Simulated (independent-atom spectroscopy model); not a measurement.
Ion backscattering of SnHgF₆

Material: SnHgF₆, density 5.957 g/cm³ (from a DFT-relaxed cell). Simulated ion backscattering from a thin film (Rutherford cross sections with L'Ecuyer screening, mean atomic weights, no energy loss or resonances); ideal resolution, and atoms about as light as the ion give no peak.

Input settings:

```yaml
task: "rbs"
elements: ["Sn", "Hg", "F"]
counts: [1, 1, 6]
density: 5.957   # g/cm^3
ion: "He"
ion_energy: 2.0   # MeV
scattering_angle: 120   # deg
```

Conditions: 2 MeV ⁴He ions, scattering angle 120°.

| energy (keV) | assignment | relative intensity | kinematic factor | cross section (b/sr) |
| --- | --- | --- | --- | --- |
| 1052 | F | 7.3 | 0.5258 | 0.177 |
| 1808 | Sn | 39.3 | 0.9038 | 5.70 |
| 1884 | Hg | 100.0 | 0.9419 | 14.5 |
